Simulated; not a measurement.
Method: DFT PBE, scalar-relativistic, plane waves, PAW. Settings: cutoff 420 eV, Γ-centred meshes spaced at most about 0.3 Å⁻¹, and about 0.25 Å⁻¹ or finer for metals (2π included), Gaussian smearing. No spin polarisation.

All energies are static (0 K, no zero-point motion).

Two forms of RbSnS were relaxed alike.

A.

```yaml
crystal:
  lattice:
    - [4.64916, 0.00000, 0.00000]
    - [0.00000, 4.64916, 0.00000]
    - [0.00000, 0.00000, 5.32857]
  atoms:
    - { symbol: Rb, position: [0.00000, 0.00000, 0.00000] }
    - { symbol: Sn, position: [0.50000, 0.50000, 0.50000] }
    - { symbol: S, position: [0.50000, 0.50000, 0.00000] }
```

B.

```yaml
crystal:
  lattice:
    - [5.65430, 0.00000, 0.00000]
    - [-2.82715, 4.89677, 0.00000]
    - [0.00000, 0.00000, 6.48636]
  atoms:
    - { symbol: Rb, position: [0.33333, 0.66667, 0.25000] }
    - { symbol: Rb, position: [0.66667, 0.33333, 0.75000] }
    - { symbol: Sn, position: [0.00000, 0.00000, 0.00000] }
    - { symbol: Sn, position: [0.00000, 0.00000, 0.50000] }
    - { symbol: S, position: [0.33333, 0.66667, 0.75000] }
    - { symbol: S, position: [0.66667, 0.33333, 0.25000] }
```

Question: Which form is favoured at zero pressure, and by what margin per atom?

Answer: A is lower, by 178 meV/atom. A has space group P4/mmm (No. 123), 38.4 Å³/atom and no gap on its mesh; B has space group P6_3/mmc (No. 194), 29.9 Å³/atom and no gap. Counting S atoms around Rb and Sn (those within 1.25 times the shortest such distance or 1.15 times the sum of covalent radii, 1.27 where that leaves under three; the shortest distance is added where it exceeds 1.18 times the sum of covalent radii), A has Rb 4, Sn 2 and B has Rb 5, Sn 6 from 3.6 Å. The lower one is the more open, so pressure narrows the difference. In A, Rb has 4 S at 3.29 Å, 8 Sn at 4.23 Å and 4 Rb at 4.65 Å; around Sn lie 2 S at 2.66 Å, 8 Rb at 4.23 Å and 4 Sn at 4.65 Å; S has 2 Sn at 2.66 Å and 4 Rb at 3.29 Å. In B, Rb is surrounded by 5 S at 3.24–3.26 Å, 6 Sn at 3.65 Å and 6 Rb at 4.60 Å; around Sn lie 2 Sn at 3.24 Å, 6 S at 3.65 Å and 6 Rb at 3.65 Å; around S lie 5 Rb at 3.24–3.26 Å and 6 Sn at 3.65 Å. Both come from invented guesses.

In P4/mmm an odd number of electrons in the primitive cell allows no gap without spin; a larger cell or a magnetic state could open one. A magnetic state wasn't ruled out in cells without spin, among them P4/mmm. Cells relaxed within their symmetry can be saddle points.
